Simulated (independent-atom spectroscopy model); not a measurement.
# X-ray reflectivity of NiO / Ti / SrTiO₃

Calculated: specular X-ray reflectivity by Parratt recursion with Névot-Croce roughness and Henke factors; no beam divergence or background; θ is the grazing angle of incidence, not 2θ. Photon energy 6930.3 eV; layers from the top.

```tsv
layer	density (g/cm³)	thickness (nm)	roughness of its top (nm)
NiO	5.74	13.5	0.67
Ti	4.27	2.28	0.13
SrTiO₃	5.12	substrate	0.25
```

(θ (°), log₁₀ R): (0.100, -0.01), (0.150, -0.01), (0.200, -0.01), (0.250, -0.02), (0.300, -0.03), (0.350, -0.06), (0.400, -0.40), (0.450, -0.80), (0.500, -1.35), (0.550, -1.93), (0.600, -1.95), (0.650, -1.84), (0.700, -1.91), (0.750, -2.15), (0.800, -2.60), (0.850, -3.20), (0.900, -3.03), (0.950, -2.75), (1.000, -2.68), (1.050, -2.81), (1.100, -3.12), (1.150, -3.74), (1.200, -4.34), (1.250, -3.69), (1.300, -3.42), (1.350, -3.38), (1.400, -3.53), (1.450, -3.89), (1.500, -4.63), (1.550, -5.19), (1.600, -4.37), (1.650, -4.10), (1.700, -4.08), (1.750, -4.23), (1.800, -4.56), (1.850, -5.22), (1.900, -6.12), (1.950, -5.25), (2.000, -4.93), (2.050, -4.86)

The reflectivity stays below one half from 0.4° on. Away from its ends the grid shows 5 minima deeper than 0.02 in log₁₀ R, and log₁₀ R is -4.9 at 2.05°.
